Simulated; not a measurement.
TiO$_{2}$:
```cif
data_O8Ti4
_chemical_formula_sum 'Ti4 O8'
_space_group_name_H-M_alt 'I41/amd :1'
_space_group_IT_number 141
_space_group_name_Hall 'I 4bw 2bw -1bw'
_cell_length_a 3.77816
_cell_length_b 3.77816
_cell_length_c 9.58878
_cell_angle_alpha 90.000
_cell_angle_beta 90.000
_cell_angle_gamma 90.000
loop_
_atom_site_label
_atom_site_type_symbol
_atom_site_symmetry_multiplicity
_atom_site_Wyckoff_symbol
_atom_site_fract_x
_atom_site_fract_y
_atom_site_fract_z
_atom_site_occupancy
Ti1 Ti 4 a 0.00000 0.00000 0.00000 1
O1 O 8 e 0.00000 0.00000 0.20721 1
```
(The calculation used a cell of 6 atoms; values per cell refer to that cell.)

Relaxed at zero pressure with plane-wave PAW r²SCAN.

Problem. The volume is lowered by 6 % and shape and atoms relax at that volume. What pressure results, and how do the axes share the change?

Solution. 12.6 GPa; a -0.8 %, b -0.8 %, c -4.4 %; the energy rises by 26 meV/atom.

Problem. The gap sampled on the k-mesh is 2.55 eV before. And after?

Solution. 2.48 eV.

Problem. Give the new structure.

Solution. 
Space group I4₁/amd, origin choice 1 (No. 141); a = 3.746 Å, b = 3.746 Å, c = 9.168 Å, α = 90.00°, β = 90.00°, γ = 90.00°

| atom | site | symmetry | x | y | z |
|---|---|---|---|---|---|
| Ti | 4a | -4m2 | 0.0000 | 0.0000 | 0.0000 |
| O | 8e | 2mm. | 0.0000 | 0.0000 | 0.2130 |

The phase is kept; no other phase was compared at this pressure.

Space group I4_1/amd (anatase). Symmetry was held in the r²SCAN relaxation. No spin polarisation was allowed.

Potentials: the earlier of the program's two PAW sets. The files were generated under PBE; for other functionals the program regenerates the frozen cores, and for LDA and PBEsol the local potential too.
